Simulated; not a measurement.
NbCuN₂ in space group R-3m (No. 166; Nb on 3b, Cu on 3a, N on 6c) at seven volumes, PBEsol in a plane-wave PAW code, shape and atoms relaxed at each. One row is withheld.

```json
[
 {"V (Å³/atom)": "11.069", "P (GPa)": "23.81"},
 {"V (Å³/atom)": "11.434", "P (GPa)": "14.65"},
 {"V (Å³/atom)": "11.799", "P (GPa)": "6.77"},
 {"V (Å³/atom)": "12.164", "P (GPa)": "0.00"},
 {"V (Å³/atom)": "12.529", "P (GPa)": "-5.81"},
 {"V (Å³/atom)": "12.894", "P (GPa)": "?"},
 {"V (Å³/atom)": "13.259", "P (GPa)": "-15.08"}
]
```

Fit the shown pressures and predict the withheld one.

P = (3/2)B₀(x^(7/2) − x^(5/2))[1 + (3/4)(B′ − 4)(x − 1)] with x = (V₀/V)^(2/3). Least squares on the six rows gives V₀ = 12.164 Å³/atom, B₀ = 208 GPa, B′ = 4.05. At V = 12.894, x = 0.9619 and P = -10.77 GPa. The run itself gave -10.80 GPa.

The start of the workflow was typed in or built on a structure type; neither database checked (COD, Materials Project) lists it. Its standing as an ambient phase is unchecked. The PBEsol relaxation kept the symmetry of its start; of distortions, only those at the zone centre were tested. The workflow began spin-polarised and lost its moments.

Potentials: the earlier of the program's two PAW sets. The files were generated under PBE; for other functionals the program regenerates the frozen cores, and for LDA and PBEsol the local potential too.
